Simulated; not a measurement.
Values for one crystal, relaxed and computed with plane-wave PAW r²SCAN; other levels are named.

```yaml
volume_per_atom: 11.10 Å³
electronic_character: metallic (no gap)
Formation energy from the elements (no fitted shifts): -24 kJ/mol of atoms
Density of states at the Fermi level: 0.49 states/eV per atom (mean over ±0.08 eV)
```

Question: Which compound is it?
(A) AlBRu, Cmcm (Al on 4c, B on 4c, Ru on 4c)
(B) LaSiRu, P4/nmm (La on 2c, Si on 2c, Ru on 2a)
(C) Ti6Ge2B, P-62m (Ti on 3f, Ti on 3g, Ge on 2c, B on 1b)
(D) AlSn2Sb, R3m (Al on 3a, Sb on 3a, Sn on 3a, Sn on 3a)

Answer: A, AlBRu, Cmcm (Al on 4c, B on 4c, Ru on 4c)

The start of the workflow was typed in or built on a structure type; neither database checked (COD, Materials Project) lists it. Whether it is the stable phase at ambient conditions was not checked. The r²SCAN relaxation kept the symmetry of its start; whether a distortion lowers the energy is not shown. No spin polarisation was allowed. The references are the lowest solids computed at this level, not always the standard phases. Spin–orbit coupling is left out wherever it is not named.

Potentials: the earlier of the program's two PAW sets. The files were generated under PBE; for other functionals the program regenerates the frozen cores, and for LDA and PBEsol the local potential too.
